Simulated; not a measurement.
A run. Input:

Input:
```yaml
crystal:
  lattice:
    - [4.152167499, 0.0, 0.0]
    - [0.0, 4.152167499, 0.0]
    - [0.0, 0.0, 4.152167499]
  atoms:
    - { symbol: La, position: [0.0, 0.0, 0.0] }
    - { symbol: B, position: [0.7999827223, 0.5, 0.5] }
    - { symbol: B, position: [0.2000172777, 0.5, 0.5] }
    - { symbol: B, position: [0.5, 0.7999827223, 0.5] }
    - { symbol: B, position: [0.5, 0.2000172777, 0.5] }
    - { symbol: B, position: [0.5, 0.5, 0.7999827223] }
    - { symbol: B, position: [0.5, 0.5, 0.2000172777] }
kpoints:
  mp_grid: { grid: [10, 10, 10] }
  band_path:
    path:
      - [[0.0, 0.0, 0.0], [0.0, 0.5, 0.0], [0.5, 0.5, 0.0], [0.0, 0.0, 0.0], [0.5, 0.5, 0.5], [0.0, 0.5, 0.0]]  # Γ-X-M-Γ-R-X
      - [[0.5, 0.5, 0.5], [0.5, 0.5, 0.0]]  # R-M
    npoints: 18
hamiltonian:
  xc: r2scan
  pseudopotentials: { paw: { folder: ./paw }, kind: paw }
scf:
  n_extra_bands: 14
  convergence: { dr2_threshold: 0.0000000001 }
  occupations: { method: gaussian, width: 0.05 }
checkpoint: { write: metal.run }
output:
  forces: true
  stress: true
  eigenvalues: true
  cutoff_correction: 700 eV
  dos:
    e_range: [-15.0, 12.0]
    de: 0.05
    nscf_kmesh: { grid: [15, 15, 15] }
    projected: { site_lists: { cell: [B, La] } }
```

Output (shortened):

```
La: projections on atomic orbitals take those of the free atom [Kr 4d10] 4f0 5s2 5p6 5d1 6s2, of charge +0.00 (hamiltonian.pseudopotentials.projection_atoms) …
Pseudopotential: La, paw, valence charge 11
Pseudopotential: B, paw, valence charge 3
Functional definition: r2SCAN
Crystal: 7 atoms, lattice volume = 71.585 Å³
Basis set: ecut = 500 eV, 1839 PW (Γ), exchange–correlation on 128×128×128 points (64 copies of the dense FFT grid, shifted against one another)
Bands: 29, of which v1, the nominal top of the filled ones, is band 15 counted from 1 (14 counted from 0)
Symmetry: 48 space group operations
Space group: Pm-3m (ITA 221), of the structure as read, at distance tolerance 4.2e-5 Å
k-points: 56 of 1000
SCF iter   1: F=—  HF=-7210.128480 eV  |F-HF|=—  |Δ(HF+E_count)|=         —  Δρ=6.88e-2  dr2=6.83e0  dr2_τ=1.22e0  ethr=3.10e-3  ⟨swp⟩=5.7  Hψ=7395  notcnv=0  defer=100
preconditioner: auto → Kerker (q_TF=auto, 2.347 Å⁻¹)
SCF iter   2: F=—  HF=-7209.217337 eV  |F-HF|=—  |Δ(HF+E_count)|=   9.11e-1  Δρ=4.17e-2  dr2=2.76e0  dr2_τ=1.17e-2  ethr=3.10e-3  ⟨swp⟩=3.4  Hψ=3323  notcnv=0  defer=356
SCF iter   3: F=—  HF=-7208.573215 eV  |F-HF|=—  |Δ(HF+E_count)|=   6.44e-1  Δρ=7.30e-3  dr2=3.04e-2  dr2_τ=1.66e-3  ethr=3.10e-3  ⟨swp⟩=4.2  Hψ=3182  notcnv=0  defer=357
SCF iter   4: F=—  HF=-7208.589188 eV  |F-HF|=—  |Δ(HF+E_count)|=   1.60e-2  Δρ=3.03e-3  dr2=1.35e-2  dr2_τ=5.12e-4  ethr=1.05e-4  ⟨swp⟩=3.2  Hψ=3753  notcnv=0  defer=358
SCF iter   5: F=—  HF=-7208.586837 eV  |F-HF|=—  |Δ(HF+E_count)|=   2.35e-3  Δρ=1.03e-3  dr2=9.61e-4  dr2_τ=7.97e-6  ethr=4.65e-5  ⟨swp⟩=3.2  Hψ=2542  notcnv=0  defer=358
SCF iter   6: F=—  HF=-7208.587130 eV  |F-HF|=—  |Δ(HF+E_count)|=   2.94e-4  Δρ=1.26e-4  dr2=9.13e-6  dr2_τ=9.17e-7  ethr=3.31e-6  ⟨swp⟩=2.2  Hψ=2496  notcnv=0  defer=356
SCF iter   7: F=—  HF=-7208.587149 eV  |F-HF|=—  |Δ(HF+E_count)|=   1.84e-5  Δρ=3.78e-5  dr2=1.71e-6  dr2_τ=3.17e-8  ethr=3.15e-8  ⟨swp⟩=2.0  Hψ=2022  notcnv=0  defer=356
SCF iter   8: F=—  HF=-7208.587149 eV  |F-HF|=—  |Δ(HF+E_count)|=   6.51e-7  Δρ=5.81e-6  dr2=2.98e-8  dr2_τ=3.35e-10  ethr=5.88e-9  ⟨swp⟩=2.2  Hψ=2330  notcnv=0  defer=356
SCF iter  10: F=-7208.587149 eV  HF=-7208.587149 eV  |F-HF|=1.82e-12  |Δ(HF+E_count)|=  2.13e-10  Δρ=1.70e-7  dr2=2.46e-11  dr2_τ=6.30e-13  ethr=1.00e-12  ⟨swp⟩=11.1  Hψ=10823  notcnv=0
SCF 1 converged in 10 iterations: F = -7208.587149 eV  dr2 = 2.46e-11
NSCF: frozen V_eff on 110 k-points
NSCF: frozen V_eff on 120 k-points
SCF converged after 10 iterations
Free energy (F): -7208.587149 eV
Harris-Foulkes:  -7208.587149 eV  (|F-HF|=1.82e-12)
Internal energy: -7208.585632 eV  (E = F + TS)
E sigma→0 (E₀):  -7208.586391 eV
Entropy (-TS):   -0.001517 eV (-0.217 meV/atom)
Estimated correction to a cutoff of 700 eV: -0.003290 eV
Fermi energy:    12.320457 eV
--- Per-component energies (eV) ---
  E_band       = 34.713607
  E_kinetic    = 487.783419
  E_local      = -348.157513  (includes V_loc(G=0)·N_el)
  E_nonlocal   = 133.525649
  E_hartree    = 121.429018
  E_xc         = -329.244940
  E_vxc        = -410.360283  (∫ρ·V_xc dr)
  E_paw        = -5917.969592  (= ΣΔE_a)
  E_vpaw       = -90.589582  (= ΣTr[D̂ρ^β])
  E_aug_tail   = 0.000003  (compensation charges beyond the density's cutoff)
  E_vtau       = 19.653921  (kinetic-family band-sum trace: ∫τ·v_τ [+ j·A + Jᵃ·Aᵃ] dr)
  E_ewald      = -1355.909245
  E_core_change = -0.042430  (= ΣΔE_core)
  E_smearing   = -0.001517  (= −TS)
  E_closure    = 0.000000  (closes the sum)
  Σ components = -7208.587149   (vs F -7208.587149, Δ=0.00e0)
  [band-id]    e_kinetic+e_local+e_nonlocal+2·e_hartree+e_vxc+e_vpaw+e_augmentation_tail+e_vtau = 34.713650   (vs E_band 34.713607, Δ=4.35e-5)
--- Forces (eV/Å), atoms counted from 1 ---
  atom   1  La     0.00000000     0.00000000     0.00000000
  atom   2  B     -0.00002291     0.00000000     0.00000000
  atom   3  B      0.00002291     0.00000000     0.00000000
  atom   4  B      0.00000000    -0.00002291     0.00000000
  atom   5  B      0.00000000     0.00002291     0.00000000
  atom   6  B      0.00000000     0.00000000    -0.00002291
  atom   7  B      0.00000000     0.00000000     0.00002291
  max |Σ_I F_I| component: 4.62e-18 eV/Å
--- Stress (GPa, compression-positive) ---
        0.000293       0.000000       0.000000
        0.000000       0.000293       0.000000
        0.000000       0.000000       0.000293
  P = ⅓ Tr σ = 0.0003 GPa (0.003 kbar)
--- Band table (eV; the first three rows and the last of 56) ---
  k-point 0: bands = ["-22.0789", "-5.3758", "-5.3758", "-5.3758", "-4.3340", "3.8753", "4.1638", "4.1638", "4.1638", "4.7559", "4.7559", "10.2723", "10.2723", "10.2723", "12.5134", "12.5134", "12.5134", "13.9069", "13.9069", "14.3013", "14.4682", "14.4682", …
  k-point 1: bands = ["-22.0764", "-5.5041", "-5.3678", "-5.3678", "-4.1976", "3.1590", "4.1603", "4.1603", "4.2945", "4.7953", "5.4943", "9.9601", "9.9601", "10.3059", "12.0038", "12.8654", "12.8654", "13.9466", "14.1896", "14.3127", "14.4797", "14.4797", …
  k-point 2: bands = ["-22.0700", "-5.7597", "-5.3467", "-5.3467", "-3.9128", "2.2878", "4.1491", "4.1491", "4.4781", "4.9044", "6.6012", "9.4048", "9.4048", "10.3978", "11.1682", "13.4483", "13.4483", "14.0033", "14.3510", "14.4266", "14.5147", "14.5147", …
  k-point 55: bands = ["-22.0050", "-5.6496", "-5.6496", "-5.6496", "-3.4015", "1.4792", "1.4792", "1.4792", "7.2157", "7.2157", "7.2157", "9.7134", "9.7134", "9.7134", "13.8851", "14.2091", "14.2091", "14.2091", "14.2327", "14.2327", "14.2327", "16.7039", …
```

Cost: roughly 40 core-seconds on shared cores.

The cell was relaxed with r²SCAN under the symmetry of its start; of distortions, only those at the zone centre were tested. Scalar-relativistic: spin–orbit coupling is off unless named, which matters more the heavier the elements.

Potentials: the earlier of the program's two PAW sets. The files were generated under PBE; for other functionals the program regenerates the frozen cores, and for LDA and PBEsol the local potential too.

The program is a plane-wave DFT code.
